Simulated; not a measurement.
## Zn3CoN3: balancing the decomposition

All numbers below come from DFT PBE, scalar-relativistic, plane waves, PAW. All cells share a 420 eV cutoff and Γ-centred k meshes spaced about 0.3 Å⁻¹ or finer (0.25 for metals, 2π included). Spin is collinear in cells that carry moments; the others ran without spin or lost their moments.

The zero of energy is the elements' standard structures at the same level (N₂ as a molecule); no fitted shifts are applied.

These are static total energies at zero pressure. The magnetic state reached may not be the lowest.

A trial structure of Zn3CoN3 (reached from: Mg3BN3 type (Pmmm), changed on relaxing; relaxed: space group P4/mmm (No. 123), a = 2.983 Å, c = 8.668 Å) has a formation energy of 0.473 eV/atom. At its composition the lowest mixture among the elements and 10 reference phases computed alike (others may be missing) consists of these:

```tsv
phase	source	ΔE_f (eV/atom)
Co (solid)	element	-0.001
N2 (gas)	element	0.000
Zn11Co2 (I-43m)	Materials Project	-0.084
```

The lowest database cell of Co (-0.001) lies slightly below the reference, hence the non-zero entry.

**Question.** Write the balanced decomposition and find its energy per atom, per formula unit and per mole of formula units.

**Answer.** Balancing Zn, Co and N gives 22 Zn3CoN3 → 10 Co + 33 N2 + 6 Zn11Co2. The left side holds 154 atoms, and the products take 10/154 (Co), 66/154 (N2) and 78/154 (Zn11Co2) of them. The mixture therefore lies at 10/154 × (-0.001) + 66/154 × (0.000) + 78/154 × (-0.084) = -0.043 eV/atom. The reaction energy is -0.043 − (0.473) = -0.516 eV/atom. Times 7 atoms that is -3.612 eV per Zn3CoN3, and times 96.485 it is -349 kJ per mole of Zn3CoN3. Decomposition is downhill, so the trial structure is unstable against this mixture. Entropy of the gas would favour the products further at finite temperature.
